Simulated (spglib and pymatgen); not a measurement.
The cell below is in an arbitrary setting: basis, origin, orientation and order of atoms are not standard.

```xyz
12
Lattice="6.1536 1.8835 0.0000 -14.2355 0.0000 6.3290 12.3072 0.0000 0.0000" Properties=species:S:1:pos:R:3 pbc="T T T"
O      9.9907     0.2284     0.0720
O      1.2935     0.2284     4.2314
O     -4.2204     0.2284     2.3447
O     -1.9573     0.2284     4.1718
O     -0.3366     0.2284     1.8600
O      3.5810     0.2284     2.0023
O     -8.7505     0.2284     6.0585
O      1.6011     0.2284     0.2142
Ti    -2.1882     0.2284     2.4057
Ti     1.4564     0.2284     2.3687
Ti   -10.7828     0.2284     5.9975
Ti    -2.1202     0.2284     6.0345
```

**Question.** Reduce this cell to its standard setting and name the space group.

**Answer.** Monoclinic, point group 2/m, Pearson symbol mS24; the primitive cell holds 12 atoms. Sites, in one of the equivalent choices of origin:

Space group C2/m (No. 12); a = 12.3072 Å, b = 3.7669 Å, c = 6.6162 Å, α = γ = 90.00°, β = 106.95°

```
atom  site  symmetry       x       y       z
----  ----  --------  ------  ------  ------
Ti      4i         m  0.1953  0.0000  0.2838
Ti      4i         m  0.0999  0.0000  0.7104
O       4i         m  0.0583  0.0000  0.3700
O       4i         m  0.3619  0.0000  0.2934
O       4i         m  0.1328  0.0000  0.0047
O       4i         m  0.2635  0.0000  0.6525
```

The structure is the DFT-relaxed one (GGA, GGA+U or r2SCAN) of Materials Project entry mp-554278. Analysis: spglib and pymatgen, 0.01 Å.
